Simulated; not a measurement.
The relaxed structure here is a generated cell of TiC: the first start was made by placing the elements on the sites of a structure type, and the end was not matched to a known phase here, so it may be hypothetical. Known forms of TiC include space group No. 225.

A relaxed structure of TiC. Computed with r2SCAN (plane waves to 500 eV, PAW, scalar-relativistic).

```cif
data_C2Ti2
_chemical_formula_sum 'C2 Ti2'
_space_group_name_H-M_alt 'P 1'
_space_group_IT_number 1
_cell_length_a 5.39603
_cell_length_b 2.88738
_cell_length_c 2.77540
_cell_angle_alpha 90.000
_cell_angle_beta 90.000
_cell_angle_gamma 90.000
loop_
_space_group_symop_operation_xyz
  'x, y, z'
loop_
_atom_site_label
_atom_site_type_symbol
_atom_site_fract_x
_atom_site_fract_y
_atom_site_fract_z
_atom_site_occupancy
C1 C 0.00000 0.50000 0.50000 1
C2 C 0.50000 0.50000 0.50000 1
Ti1 Ti 0.75000 0.00000 0.23887 1
Ti2 Ti 0.25000 0.00000 0.76113 1
```

**Question.** Find the space group and the Wyckoff positions (tolerance 0.01 Å).

**Answer.** Space group Pmma (No. 51); a = 5.3960 Å, b = 2.8874 Å, c = 2.7754 Å, α = 90.00°, β = 90.00°, γ = 90.00°

```tsv
atom	site	symmetry	x	y	z
C	2d	.2/m.	0.5000	0.5000	0.5000
Ti	2e	mm2	0.7500	0.0000	0.2389
```

**Question.** Give the shortest distances between elements (the closest pairs, up to four, under 3.6 Å).

**Answer.** C–Ti 2.10 Å; C–C 2.70 Å; Ti–Ti 2.78 Å.

```json
{
 "volume_per_atom": "10.81 Å³",
 "band_gap": "no gap (metallic)",
 "Density of states at the Fermi level": "about 0.22 states/eV/atom (0.05 eV Fermi–Dirac broadening, 9×16×17 k-mesh)"
}
```

No spin polarisation in the result.

The run could not lose the symmetry of its start, so the end can be a saddle point.

It was reached from a disturbed copy of a P4/mmm (No. 123) cell, against which it lies -0.39 eV/atom.
